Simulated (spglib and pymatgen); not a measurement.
```cif
data_P4Ru4
_chemical_formula_sum 'P4 Ru4'
_space_group_name_H-M_alt 'Pnma'
_space_group_IT_number 62
_space_group_name_Hall '-P 2ac 2n'
_cell_length_a 5.53339
_cell_length_b 3.18493
_cell_length_c 6.13126
_cell_angle_alpha 90.000
_cell_angle_beta 90.000
_cell_angle_gamma 90.000
loop_
_atom_site_label
_atom_site_type_symbol
_atom_site_symmetry_multiplicity
_atom_site_Wyckoff_symbol
_atom_site_fract_x
_atom_site_fract_y
_atom_site_fract_z
_atom_site_occupancy
P1 P 4 c 0.18971 0.25000 0.43414 1
Ru1 Ru 4 c 0.01394 0.75000 0.20712 1
```

### Question
Compute the powder pattern for Cu Kα radiation (λ = 1.54184 Å).

### Answer
Simulated powder pattern, Cu Kα, λ = 1.54184 Å (kinematic, ideal powder, no thermal factors, no anomalous dispersion; the 30 strongest lines at most, above 1 %, up to 2θ = 90°):

| 2θ (°) | d (Å) | I/Imax (%) | hkl |
|---|---|---|---|
| 21.63 | 4.108 | 9.0 | (101) |
| 29.13 | 3.066 | 36 | (002) |
| 31.66 | 2.826 | 97 | (011) |
| 32.36 | 2.767 | 38 | (200) |
| 33.42 | 2.682 | 2.9 | (102) |
| 35.60 | 2.522 | 6.1 | (201) |
| 35.67 | 2.517 | 15 | (111) |
| 44.09 | 2.054 | 52 | (202) |
| 44.15 | 2.051 | 37 | (112) |
| 45.90 | 1.977 | 100 | (211) |
| 47.42 | 1.917 | 24 | (103) |
| 51.76 | 1.766 | 8.0 | (301) |
| 53.05 | 1.726 | 4.8 | (212) |
| 53.26 | 1.720 | 27 | (013) |
| 57.91 | 1.592 | 19 | (020) |
| 63.71 | 1.461 | 7.8 | (213) |
| 66.12 | 1.413 | 6.6 | (022) |
| 67.74 | 1.383 | 6.4 | (400) |
| 67.91 | 1.380 | 8.3 | (220) |
| 68.53 | 1.369 | 5.7 | (303)+(122) |
| 70.20 | 1.341 | 2.9 | (204) |
| 70.24 | 1.340 | 15 | (114) |
| 74.83 | 1.269 | 4.2 | (410) |
| 75.38 | 1.261 | 6.5 | (402) |
| 75.55 | 1.259 | 20 | (222) |
| 76.70 | 1.243 | 16 | (411) |
| 78.00 | 1.225 | 11 | (123) |
| 80.17 | 1.197 | 9.1 | (105) |
| 81.36 | 1.183 | 4.2 | (321) |
| 88.42 | 1.106 | 18 | (314) |

The structure is the DFT-relaxed one (GGA, GGA+U or r2SCAN) of Materials Project entry mp-12636. (spglib and pymatgen; tolerance 0.01 Å.)
